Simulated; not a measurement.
SiBi2O5:
```cif
data_Bi8O20Si4
_chemical_formula_sum 'Si4 Bi8 O20'
_space_group_name_H-M_alt 'Cmc21'
_space_group_IT_number 36
_space_group_name_Hall 'C 2c -2'
_cell_length_a 15.17078
_cell_length_b 5.48071
_cell_length_c 5.32729
_cell_angle_alpha 90.000
_cell_angle_beta 90.000
_cell_angle_gamma 90.000
loop_
_atom_site_label
_atom_site_type_symbol
_atom_site_symmetry_multiplicity
_atom_site_Wyckoff_symbol
_atom_site_fract_x
_atom_site_fract_y
_atom_site_fract_z
_atom_site_occupancy
Si1 Si 4 a 0.00000 0.32116 0.30047 1
Bi1 Bi 8 b 0.33463 0.27905 0.24478 1
O1 O 8 b 0.25048 0.00912 0.01511 1
O2 O 8 b 0.09190 0.17387 0.32455 1
O3 O 4 a 0.00000 0.46956 0.02861 1
```
(The calculation used a cell of 16 atoms; values per cell refer to that cell.)

Relaxed at zero pressure with DFT-PBEsol with PAW potentials.

**Question.** The volume is lowered by 3 % and shape and atoms relax at that volume. What pressure results, and how do the axes share the change?

**Answer.** 2.6 GPa; a -1.2 %, b -0.7 %, c -1.1 %; the energy rises by 3 meV/atom.

**Question.** The gap sampled on the k-mesh is 2.70 eV before. And after?

**Answer.** 2.69 eV.

**Question.** Give the new structure.

**Answer.** 
Space group Cmc2₁ (No. 36); a = 14.9927 Å, b = 5.4418 Å, c = 5.2662 Å, α = β = γ = 90.00°

```csv
atom,site,symmetry,x,y,z
Si,4a,m..,0.0000,0.3198,0.2919
Bi,8b,1,0.3355,0.2765,0.2567
O,8b,1,0.2510,0.0063,0.0209
O,8b,1,0.0930,0.1743,0.3184
O,4a,m..,0.0000,0.4627,0.0141
```

The phase is kept; no other phase was compared at this pressure.

Space group Cmc2_1. The first step of the workflow began from a Materials Project structure, measured or hypothetical; the Crystallography Open Database copy checked does not list it. Its standing as an ambient phase is unchecked. The PBEsol relaxation kept the symmetry of its start; of distortions, only those at the zone centre were tested. Scalar-relativistic: spin–orbit coupling is off unless named, which matters more the heavier the elements.

Potentials: the later of the program's two PAW sets.
